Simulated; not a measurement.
Given:

CoBiO$_{3}$:
Space group P4mm (No. 99); a = 3.732 Å, b = 3.732 Å, c = 4.008 Å, α = 90.00°, β = 90.00°, γ = 90.00°

```csv
atom,site,symmetry,x,y,z
Co,1b,4mm,0.5000,0.5000,0.6241
Bi,1a,4mm,0.0000,0.0000,0.0510
O,2c,2mm.,0.0000,0.5000,0.6957
O,1b,4mm,0.5000,0.5000,0.1621
```

This is the r²SCAN-relaxed structure.

**Question.** All from r²SCAN (plane waves, PAW), unless another level is named. Predict the smallest direct gap on the standard path.

**Answer.** 0.77 eV.

**Question.** And the formation energy from the elements (no fitted shifts)?

**Answer.** -1.13 eV/atom.

**Question.** Next, the band gap?

**Answer.** 0.29 eV (indirect).

**Question.** Predict the valence-band maximum.

**Answer.** at R.

**Question.** What about the conduction-band minimum?

**Answer.** at M.

The workflow started from a Materials Project entry (that database holds measured and hypothetical structures alike); the Crystallography Open Database copy checked does not list it. Whether it is the stable phase at ambient conditions was not checked. The r²SCAN relaxation kept the symmetry of its start; whether a distortion lowers the energy is not shown. No spin polarisation was allowed. No Hubbard U is applied. The references are the lowest solids computed at this level, not always the standard phases (solids in place of the gases). Scalar-relativistic: spin–orbit coupling is off unless named, which matters more the heavier the elements.

Potentials: the later of the program's two PAW sets.
